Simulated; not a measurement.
TiRh:
```
TiRh
1.0
    2.96555     0.00000     0.00000
    0.00000     2.96555     0.00000
    0.00000     0.00000     3.40736
Rh Ti
1 1
Cartesian
  0.00000   0.00000   0.00000
  1.48277   1.48277   1.70368
```

Relaxed with PBE. Special points in fractions of this cell's reciprocal vectors: Γ (0.000, 0.000, 0.000); X (0.000, 0.500, 0.000); M (0.500, 0.500, 0.000); Z (0.000, 0.000, 0.500); R (0.000, 0.500, 0.500); A (0.500, 0.500, 0.500).

List the band energies nearest the Fermi level at these points for DFT-PBE with PAW potentials.

In eV from the Fermi level; about four levels below and three above (degenerate sets whole), none deeper than 8.9 eV; points with the same levels are listed once.

```tsv
k	below	above
Γ	-4.99 -2.40 -2.40 -1.62	0.23 1.27 2.54
X	-2.35 -1.64 -0.87 -0.28	0.68 1.33 1.60
M	-4.87 -4.18 -4.18 -0.31	0.80 1.57 1.57
Z	-2.16 -2.16 -1.26 -1.25 -0.63	0.88 0.88 1.98
R	-4.97 -3.15 -2.99 -1.45	0.21 0.55 0.59
A	-1.48 -1.48 -1.04 -0.29	2.20 2.91 8.61
```

Space group P4/mmm (L1₀ or tetragonal B2). The workflow started from an entry of the Crystallography Open Database (COD). Whether it is the stable phase at ambient conditions was not checked. Symmetry was held in the PBE relaxation; whether a distortion lowers the energy is not shown. No spin polarisation was allowed. Spin–orbit coupling is left out wherever it is not named.

Potentials: the later of the program's two PAW sets.
